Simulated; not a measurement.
Input file for the program:

Input:
```yaml
crystal:
  lattice:
    - [-2.3060148923, 2.3060148923, 6.211606946]
    - [2.3060148923, -2.3060148923, 6.211606946]
    - [2.3060148923, 2.3060148923, -6.211606946]
  atoms:
    - { symbol: Sr, position: [0.996451457, 0.996451457, 0.0] }
    - { symbol: In, position: [0.2312570544, 0.7312570544, 0.5] }
    - { symbol: In, position: [0.7312570544, 0.2312570544, 0.5] }
    - { symbol: In, position: [0.383039405, 0.383039405, 0.0] }
    - { symbol: Au, position: [0.5997750293, 0.5997750293, 0.0] }
kpoints:
  mp_grid: { grid: [13, 13, 13] }
  band_path:
    path:
      - [[0.0, 0.0, 0.0], [0.0, 0.0, 0.5], [0.25, 0.25, 0.25], [0.0, 0.5, 0.0], [0.0, 0.0, 0.0], [0.5, 0.5, -0.5], [0.2844553202, 0.7155446798, -0.2844553202]]  # Γ-X-P-N-Γ-M-S
      - [[-0.2844553202, 0.2844553202, 0.2844553202], [0.0, 0.0, 0.0]]  # S_0-Γ
      - [[0.0, 0.0, 0.5], [-0.0689106404, 0.0689106404, 0.5]]  # X-R
      - [[0.5, 0.5, -0.0689106404], [0.5, 0.5, -0.5]]  # G-M
    npoints: 12
hamiltonian:
  xc: r2scan
  pseudopotentials: { kind: paw }
scf:
  n_extra_bands: 10
  convergence: { dr2_threshold: 0.0000000001 }
  occupations: { method: gaussian, width: 0.1 }
checkpoint: { write: metal.run }
output:
  forces: true
  stress: true
  eigenvalues: true
  cutoff_correction: 700 eV
  dos:
    e_range: [-15.0, 12.0]
    de: 0.05
    nscf_kmesh: { grid: [19, 19, 19] }
    projected: { site_lists: { cell: [Au, In, Sr] } }
```

Output (shortened):

```
basis.fft_grid_basis auto: the FFT boxes are laid along the combinations [[1, 0, 1], [0, 1, 1], [0, 0, 1]] of the cell's own vectors, 4.612, 4.612 and 7.016 Å …
Pseudopotential: Sr, paw, valence charge 10
Pseudopotential: In, paw, valence charge 13
Pseudopotential: Au, paw, valence charge 19
Functional definition: r2SCAN
Crystal: 5 atoms, lattice volume = 132.126 Å³
Basis set: ecut = 500 eV, 3371 PW (Γ), FFT grids on a1+a3, a2+a3, a3, exchange–correlation on 144×144×216 points (64 copies of the dense FFT grid, shifted against one another)
Bands: 44, of which v1, the nominal top of the filled ones, is band 34 counted from 1 (33 counted from 0)
Symmetry: 8 space group operations
Space group: I4mm (ITA 107), of the structure as read, at distance tolerance 5.1e-5 Å
k-points: 196 of 2197 (time reversal used)
SCF iter   1: F=—  HF=-33556.868728 eV  |F-HF|=—  |Δ(HF+E_count)|=         —  Δρ=8.74e-3  dr2=1.29e-1  dr2_τ=3.05e-2  ethr=1.77e-3  ⟨swp⟩=8.6  Hψ=41680  notcnv=0  defer=117
preconditioner: auto → Kerker (q_TF=auto, 2.442 Å⁻¹)
SCF iter   2: F=—  HF=-33556.913556 eV  |F-HF|=—  |Δ(HF+E_count)|=   4.48e-2  Δρ=3.54e-3  dr2=2.17e-2  dr2_τ=2.55e-3  ethr=1.89e-4  ⟨swp⟩=2.0  Hψ=13258  notcnv=0  defer=798
SCF iter   3: F=—  HF=-33556.911592 eV  |F-HF|=—  |Δ(HF+E_count)|=   1.96e-3  Δρ=1.28e-3  dr2=4.78e-3  dr2_τ=1.18e-4  ethr=3.18e-5  ⟨swp⟩=2.7  Hψ=12617  notcnv=0  defer=798
SCF iter   4: F=—  HF=-33556.910996 eV  |F-HF|=—  |Δ(HF+E_count)|=   5.97e-4  Δρ=4.43e-4  dr2=6.59e-4  dr2_τ=1.59e-5  ethr=7.04e-6  ⟨swp⟩=2.0  Hψ=9514  notcnv=0  defer=798
SCF iter   5: F=—  HF=-33556.910900 eV  |F-HF|=—  |Δ(HF+E_count)|=   9.62e-5  Δρ=1.71e-4  dr2=7.73e-5  dr2_τ=3.38e-6  ethr=9.68e-7  ⟨swp⟩=2.0  Hψ=13174  notcnv=0  defer=798
SCF iter   6: F=—  HF=-33556.910900 eV  |F-HF|=—  |Δ(HF+E_count)|=   6.83e-7  Δρ=5.39e-5  dr2=6.14e-6  dr2_τ=1.28e-7  ethr=1.14e-7  ⟨swp⟩=2.0  Hψ=13507  notcnv=0  defer=798
SCF iter   7: F=—  HF=-33556.911053 eV  |F-HF|=—  |Δ(HF+E_count)|=   1.53e-4  Δρ=1.83e-5  dr2=9.15e-7  dr2_τ=3.15e-8  ethr=9.04e-9  ⟨swp⟩=2.0  Hψ=13578  notcnv=0  defer=798
SCF iter   8: F=—  HF=-33556.911053 eV  |F-HF|=—  |Δ(HF+E_count)|=   6.06e-8  Δρ=4.86e-6  dr2=1.00e-7  dr2_τ=3.73e-9  ethr=1.35e-9  ⟨swp⟩=2.0  Hψ=13144  notcnv=0  defer=798
SCF iter  12: F=-33556.911053 eV  HF=-33556.911053 eV  |F-HF|=7.28e-12  |Δ(HF+E_count)|=  7.28e-11  Δρ=6.82e-8  dr2=8.95e-12  dr2_τ=7.82e-13  ethr=1.00e-12  ⟨swp⟩=11.9  Hψ=41322  notcnv=0
SCF 1 converged in 12 iterations: F = -33556.911053 eV  dr2 = 8.95e-12
NSCF: frozen V_eff on 112 k-points
NSCF: frozen V_eff on 550 k-points
SCF converged after 12 iterations
Free energy (F): -33556.911053 eV
Harris-Foulkes:  -33556.911053 eV  (|F-HF|=7.28e-12)
Internal energy: -33556.902928 eV  (E = F + TS)
E sigma→0 (E₀):  -33556.906991 eV
Entropy (-TS):   -0.008125 eV (-1.625 meV/atom)
Estimated correction to a cutoff of 700 eV: -0.004376 eV
Fermi energy:    10.874866 eV
--- Per-component energies (eV) ---
  E_band       = -563.629194
  E_kinetic    = 1578.337164
  E_local      = -7022.747201  (includes V_loc(G=0)·N_el)
  E_nonlocal   = 1374.203444
  E_hartree    = 2805.338861
  E_xc         = -986.414111
  E_vxc        = -808.968384  (∫ρ·V_xc dr)
  E_paw        = -24995.670507  (= ΣΔE_a)
  E_vpaw       = -1349.114071  (= ΣTr[D̂ρ^β])
  E_aug_tail   = 0.000738  (compensation charges beyond the density's cutoff)
  E_vtau       = 53.981480  (kinetic-family band-sum trace: ∫τ·v_τ [+ j·A + Jᵃ·Aᵃ] dr)
  E_ewald      = -6312.525595
  E_core_change = 2.574277  (= ΣΔE_core)
  E_smearing   = -0.008125  (= −TS)
  E_closure    = 0.000000  (closes the sum)
  Σ components = -33556.911053   (vs F -33556.911053, Δ=0.00e0)
  [band-id]    e_kinetic+e_local+e_nonlocal+2·e_hartree+e_vxc+e_vpaw+e_augmentation_tail+e_vtau = -563.629107   (vs E_band -563.629194, Δ=8.66e-5)
--- Forces (eV/Å), atoms counted from 1 ---
  atom   1  Sr     0.00000000     0.00000000     0.00113062
  atom   2  In     0.00000000     0.00000000    -0.00103640
  atom   3  In     0.00000000     0.00000000    -0.00103640
  atom   4  In     0.00000000     0.00000000     0.00033654
  atom   5  Au     0.00000000     0.00000000     0.00060910
  max |Σ_I F_I| component: 3.45e-6 eV/Å
--- Stress (GPa, compression-positive) ---
        0.000180       0.000000       0.000000
        0.000000       0.000180       0.000000
        0.000000       0.000000       0.001005
  P = ⅓ Tr σ = 0.0005 GPa (0.005 kbar)
--- Band table (eV; the first three rows and the last of 196) ---
  k-point 0: bands = ["-97.3219", "-48.1815", "-48.1289", "-48.1289", "-26.3496", "-7.8010", "-7.6969", "-7.6969", "-4.5572", "-4.5015", "-4.4758", "-4.4758", "-4.3615", "-4.2754", "-4.1708", "-4.1708", "-4.0946", "-4.0662", "-4.0178", "-3.9173", "-3.9105", …
  k-point 1: bands = ["-97.3219", "-48.1815", "-48.1290", "-48.1289", "-26.3494", "-7.8000", "-7.7009", "-7.6997", "-4.5447", "-4.4969", "-4.4698", "-4.4633", "-4.3513", "-4.2756", "-4.1842", "-4.1694", "-4.1010", "-4.0607", "-4.0206", "-3.9425", "-3.9170", …
  k-point 2: bands = ["-97.3219", "-48.1815", "-48.1290", "-48.1290", "-26.3488", "-7.7975", "-7.7111", "-7.7075", "-4.5226", "-4.4704", "-4.4539", "-4.4322", "-4.3208", "-4.2778", "-4.2168", "-4.1687", "-4.1162", "-4.0510", "-4.0280", "-4.0066", "-3.9208", …
  k-point 195: bands = ["-97.3219", "-48.1815", "-48.1290", "-48.1289", "-26.3494", "-7.8042", "-7.6999", "-7.6963", "-4.5491", "-4.5220", "-4.4683", "-4.4641", "-4.3373", "-4.2786", "-4.1800", "-4.1767", "-4.0989", "-4.0644", "-4.0146", "-3.9255", "-3.9194", …
```

Cost: very roughly 12 core-minutes on shared cores.

The first step of the workflow began from a Materials Project structure, measured or hypothetical; the Crystallography Open Database copy checked does not list it. Its standing as an ambient phase is unchecked. The r²SCAN relaxation kept the symmetry of its start; its stability against distortions is not shown here. Scalar-relativistic: spin–orbit coupling is off unless named, which matters more the heavier the elements.

Potentials: the later of the program's two PAW sets.

The program is a plane-wave DFT code.
